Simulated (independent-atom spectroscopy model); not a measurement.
**Na₄WO₅: ion backscattering**

Material: Na₄WO₅, density 5.002 g/cm³ (from a DFT-relaxed cell). Calculated for a thin film: kinematic factor at the mean atomic weight, Rutherford cross section in the laboratory frame with L'Ecuyer screening, area = atoms × cross section. Energy loss, isotope splitting and nuclear resonances are left out, resolution is ideal, and atoms about as light as the ion give no peak.

Conditions: 0.1 MeV ¹H ions, scattering angle 150°.

```tsv
energy (keV)	assignment	relative intensity	kinematic factor	cross section (b/sr)
79.0	O	6.8	0.7903	9.38
84.9	Na	10.3	0.8491	17.7
98.0	W	100.0	0.9798	690
```
